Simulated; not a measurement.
GaAs (P6_3mc): G0W0 against its settings

GaAs (P6_3mc) from a database structure, relaxed with r2SCAN; one-shot G0W0 without spin-orbit coupling. The values are computed, spin-unpolarised, and not measurements.

```
CELL_PARAMETERS angstrom
3.99491 0.00000 0.00000
-1.99745 3.45969 0.00000
0.00000 0.00000 6.58303
ATOMIC_POSITIONS crystal
Ga 0.33333 0.66667 0.00005
Ga 0.66667 0.33333 0.50005
As 0.33333 0.66667 0.37395
As 0.66667 0.33333 0.87395
```

Gaps are read over the mesh points alone. G0W0 here is at a finite number of bands, screening cutoff and k mesh, not at the basis limit.
```json
{"start": "r2SCAN", "potentials": "PAW", "frequency model": "contour deformation", "mesh": "6×6×2", "empty bands": "147", "screening cutoff (eV)": "80", "Kohn-Sham gap (eV)": "0.97", "G0W0 gap (eV)": "1.46", "rough cost": "4 core-minutes"}
{"start": "r2SCAN", "potentials": "PAW", "frequency model": "contour deformation", "mesh": "6×6×2", "empty bands": "342", "screening cutoff (eV)": "140", "Kohn-Sham gap (eV)": "0.97", "G0W0 gap (eV)": "1.47", "rough cost": "22 core-minutes"}
{"start": "HSE06", "potentials": "PAW", "frequency model": "contour deformation", "mesh": "6×6×2", "empty bands": "342", "screening cutoff (eV)": "140", "Kohn-Sham gap (eV)": "1.36", "G0W0 gap (eV)": "1.65", "rough cost": "26 core-minutes"}
```

The quasiparticle gap on this mesh is 1.47 eV (direct at Γ), against 0.97 eV from r2SCAN: +0.50 eV. Renormalisation factors Z lie between 0.73 and 0.78.

Raising bands and cutoff together moves the gap by +0.01 eV (80 to 140 eV); the last step is small, which bounds nothing strictly. Starting from HSE06 (1.36 eV against r2SCAN's 0.97 eV) gives 1.65 eV, +0.18 eV from G0W0@r2SCAN at the same screening cutoff. On these meshes the dielectric constant comes out too large, which adds an error that these runs don't bound. r2SCAN runs take a wave cutoff of 500 eV.

With a shallow d shell on the cation, G0W0 converges slowly in bands and cutoff, so these values are in doubt.

Hardware for the timed runs behind this: 2 threads of Arm Neoverse V1. The hosts were shared, and the program was a development build.
